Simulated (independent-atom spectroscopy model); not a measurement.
# X-ray reflectivity of BN / GaP / TiSi₂ / GaAs

Calculated: specular X-ray reflectivity by Parratt recursion with Névot-Croce roughness and Henke factors; no beam divergence or background; θ is the grazing angle of incidence, not 2θ. Photon energy 17479.3 eV; layers from the top.

| layer | density (g/cm³) | thickness (nm) | roughness of its top (nm) |
| --- | --- | --- | --- |
| BN | 1.99 | 9.64 | 0.72 |
| GaP | 3.59 | 50.7 | 0.19 |
| TiSi₂ | 3.78 | 39 | 0.44 |
| GaAs | 5.32 | substrate | 0.67 |

(θ (°), log₁₀ R): (0.060, 0.00), (0.070, 0.00), (0.080, -0.01), (0.090, -0.01), (0.100, -0.02), (0.110, -0.05), (0.120, -0.24), (0.130, -1.08), (0.140, -0.97), (0.150, -1.93), (0.160, -1.88), (0.170, -1.54), (0.180, -2.67), (0.190, -1.98), (0.200, -1.81), (0.210, -2.29), (0.220, -1.97), (0.230, -2.46), (0.240, -2.08), (0.250, -2.81), (0.260, -2.34), (0.270, -2.85), (0.280, -2.83), (0.290, -3.09), (0.300, -3.06), (0.310, -3.93), (0.320, -4.08), (0.330, -3.94), (0.340, -3.86), (0.350, -3.67), (0.360, -4.10), (0.370, -3.73), (0.380, -3.55), (0.390, -3.37), (0.400, -3.76), (0.410, -3.40), (0.420, -3.57), (0.430, -3.45), (0.440, -3.87), (0.450, -3.46), (0.460, -3.98), (0.470, -3.77), (0.480, -4.37), (0.490, -3.83), (0.500, -4.93), (0.510, -4.45), (0.520, -5.70), (0.530, -4.71), (0.540, -4.71), (0.550, -6.53), (0.560, -4.75), (0.570, -5.15), (0.580, -4.36), (0.590, -4.79), (0.600, -4.45), (0.610, -4.43), (0.620, -4.42), (0.630, -4.52), (0.640, -4.55), (0.650, -4.35)

The reflectivity stays below one half from 0.13° on. Away from its ends the grid shows 20 minima deeper than 0.02 in log₁₀ R, and log₁₀ R is -4.4 at 0.65°. Above the critical angle this step would barely resolve the fastest fringes.
